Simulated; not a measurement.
Crystals of one structure type (bcc (W type)), relaxed and computed with an electronic-structure code at the LDA level (PAW).

| crystal | a (Å) | spin order and moments (μB) |
|---|---|---|
| Na | 4.053 | not spin-polarised |
| Ca | 4.217 | not spin-polarised |
| V | 2.926 | moments vanished |
| Cr | 2.788 | moments vanished |
| Mo | 3.111 | not spin-polarised |
| Cs | 5.759 | not spin-polarised |
| Ba | ___ | not spin-polarised |
| Ta | 3.253 | not spin-polarised |

### Question
What belongs in the gaps?

### Answer

- Ba, a (Å): 4.751

Not the usual ambient phase: Ca, bcc (W type). Relaxed far from the usual cell of the phase: Cs, bcc (W type); Ba, bcc (W type). Began spin-polarised and lost the moments: V, bcc (W type); Cr, bcc (W type). All cells were relaxed under the symmetry of their starts (and spin orders); stability against distortions was not tested throughout. Rows with no word on spin ran without spin polarisation. Spin–orbit coupling is left out wherever it is not named.

Potentials: the later of the program's two PAW sets.
